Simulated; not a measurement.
**Property card for ZrC**

ZrC:
```
ZrC
1.0
    4.61890     0.00000     0.00000
    0.00000     4.61890     0.00000
    0.00000     0.00000     4.61890
Zr C
3 3
Cartesian
  0.00000   2.30945   2.30945
  2.30945   0.00000   2.30945
  2.30945   2.30945   0.00000
  2.30945   0.00000   0.00000
  0.00000   2.30945   0.00000
  0.00000   0.00000   2.30945
```

Space group Pm-3m (No. 221); conventional cell a = b = c = 4.6189 Å, α = β = γ = 90.00°.

Method: DFT-r²SCAN with PAW potentials. Geometry: relaxed at this level of theory. Other levels are named where they apply.

### Cell and energy

- Volume per atom: 16.42 Å³
- Density: 5.22 g/cm³
- Formation energy from the elements (no fitted shifts): 0.56 eV/atom

### Electronic structure

- Electronic character: metallic (no gap)
- Density of states at the Fermi level: 0.90 states/eV per atom (mean over ±0.08 eV)
- Gap with spin–orbit coupling: none (metallic)

### Mechanics

Bulk modulus (Birch–Murnaghan fit): 148 GPa
Pressure derivative B′: 3.6
Elastic constants (relaxed ions, GPa): C11 = 297, C12 = 73.1, C44 = 26.9
Mechanical stability: stable (all eigenvalues of C positive)
Hill bulk and shear moduli: 148 and 49.8 GPa
Young's modulus: 134 GPa
Poisson's ratio: 0.35
Debye temperature from the elastic constants: 407 K

The start of the workflow was typed in or built on a structure type; neither database checked (COD, Materials Project) lists it. It is not the phase usual at ambient conditions (space group No. 225). Symmetry was held in the r²SCAN relaxation; whether a distortion lowers the energy is not shown. No spin polarisation was allowed. The volume moved by 17 % from the start of the relaxation. Its formation energy is positive at this level, so the cell may be metastable or incomplete. As this level gives no gap, shear constants depend on the k-mesh and smearing (Fermi–Dirac, 0.1 eV here). The references are the lowest solids computed at this level, not always the standard phases. Spin–orbit coupling is left out wherever it is not named.

Potentials: the earlier of the program's two PAW sets. The files were generated under PBE; for other functionals the program regenerates the frozen cores, and for LDA and PBEsol the local potential too.
